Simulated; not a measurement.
With LDA (plane waves, PAW), PI$_{2}$ in the triclinic phase (P-1; P on 2i, I on 2i, I on 2i) relaxes to a = 4.208 Å, b = 6.797 Å, c = 7.122 Å, α = 80.8°, β = 75.1°, γ = 81.5°. Against the elements it lies at -2.3 kJ/mol-atom, with no fitted shifts.

It is gapped at this level: 1.32 eV (indirect). The electron mass is 0.45, 0.90, 4.1 mₑ (principal values). The hole mass is 0.47, 1.3, 5.4 mₑ (principal values).

The workflow started from an entry of the Crystallography Open Database (COD, 120 K). Its standing as an ambient phase is unchecked. Symmetry was held in the LDA relaxation; its stability against distortions is not shown here. A crystal of weakly bound molecules computed without a dispersion correction: the cell and the soft elastic constants depend strongly on that. The references are the lowest solids computed at this level, not always the standard phases. Scalar-relativistic: spin–orbit coupling is off unless named, which matters more the heavier the elements.

Potentials: the later of the program's two PAW sets.
